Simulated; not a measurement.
Data:

MgTe:
```
CELL_PARAMETERS angstrom
      4.60874     0.00000     0.00000
     -2.30437     3.99129     0.00000
      0.00000     0.00000     7.49843
ATOMIC_POSITIONS crystal
  Mg 0.33333 0.66667 0.99675
  Mg 0.66667 0.33333 0.49675
  Te 0.33333 0.66667 0.37325
  Te 0.66667 0.33333 0.87325
```

This is the PBE-relaxed structure.

### Question
All from PBE in a plane-wave PAW code, unless another level is named. Estimate the band gap.

### Answer
2.37 eV (direct).

### Question
Give the formation energy from the elements (no fitted shifts).

### Answer
-0.88 eV/atom.

### Question
And the valence-band maximum?

### Answer
at Γ.

Space group P6_3mc (wurtzite). Symmetry was held in the PBE relaxation. The references are the lowest solids computed at this level, not always the standard phases. Scalar-relativistic: spin–orbit coupling is off unless named, which matters more the heavier the elements.

Potentials: the earlier of the program's two PAW sets.
